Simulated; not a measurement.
Here is the system:

P₂Ru:
```yaml
crystal:
  lattice:
    - [5.10260, 0.00000, 0.00000]
    - [0.00000, 5.86861, 0.00000]
    - [0.00000, 0.00000, 2.86202]
  atoms:
    - { symbol: P, position: [0.33752, 0.87183, 0.50000] }
    - { symbol: P, position: [0.66248, 0.12817, 0.50000] }
    - { symbol: P, position: [0.83752, 0.62817, 0.00000] }
    - { symbol: P, position: [0.16248, 0.37183, 0.00000] }
    - { symbol: Ru, position: [0.50000, 0.50000, 0.50000] }
    - { symbol: Ru, position: [0.00000, 0.00000, 0.00000] }
```

This is the PBEsol-relaxed structure. Cartesian axes are those of the cell as given.

### Question
All from the unnamed program at the PBEsol level (PAW), unless another level is named. Estimate the electronic dielectric constant ε∞ (DFPT).

### Answer
20.2 (xx), 21.7 (yy), 16.2 (zz).

### Question
Give the Bader charges.

### Answer
P -0.04, Ru +0.07 e.

### Question
Predict the Born charges (a third of the trace).

### Answer
P +3.07, Ru -6.14 e.

Space group Pnnm. The workflow started from a Materials Project entry (that database holds measured and hypothetical structures alike); the Crystallography Open Database files this formula in space group No. 58, but the cells were not matched. Whether it is the stable phase at ambient conditions was not checked. The PBEsol relaxation kept the symmetry of its start; its stability against distortions is not shown here. No spin polarisation was allowed. Spin–orbit coupling is left out wherever it is not named.

Potentials: the later of the program's two PAW sets.
